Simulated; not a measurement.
Ce:
```
Ce
1.0
    2.76281     1.59830     0.00000
   -2.76281     1.59830     0.00000
   -1.84620     0.00000     2.61008
Ce
1
Direct
  0.00000   0.00000   0.50000
```

Relaxed with LDA. Special points in fractions of this cell's reciprocal vectors: Γ (0.000, 0.000, 0.000); C (0.376, 0.376, 0.000); C2 (-0.376, 0.624, 0.000); Y2 (-0.500, 0.500, 0.000); M2 (-0.500, 0.500, 0.500); D (-0.250, 0.750, 0.500); D2 (0.250, 0.250, 0.500); A (0.000, 0.000, 0.500); L2 (0.000, 0.500, 0.500); V2 (0.000, 0.500, 0.000).

Problem. List the band energies nearest the Fermi level at these points for plane-wave PAW LDA.

Solution. In eV from the Fermi level; about four levels below and three above (degenerate sets whole), none deeper than 8.9 eV; points with the same levels are listed once.

```csv
k,below,above
Γ,-2.49 -0.39,0.38 0.38 0.39
C,-2.65 -0.56,0.47 0.68 0.68
Y2,-3.51 -2.85,0.51 0.69 0.70
M2,-2.34 -0.29,0.46 0.46 0.91
D,-1.40 -0.05 -0.05,0.14 0.80 0.80
A,-2.33 -0.29,0.46 0.47 0.91
L2,-3.50 -2.85,0.52 0.69 0.70
V2,-2.34 -0.29,0.46 0.47 0.91
```

Space group I4/mmm (nearly fcc (Cu type)). The cell lies within 0.08 Å of space group Fm-3m (fcc (Cu type)), so the lower symmetry may be a remainder of the relaxation. The cell keeps a stress of up to 0.2 GPa. The LDA relaxation kept the symmetry of its start. The run is not spin-polarised. The 4f shell is in the valence. No Hubbard U is applied. Point labels and valley counts follow the cell and symmetry of the run, lower than the named group. Spin–orbit coupling is left out wherever it is not named.

Potentials: the later of the program's two PAW sets.
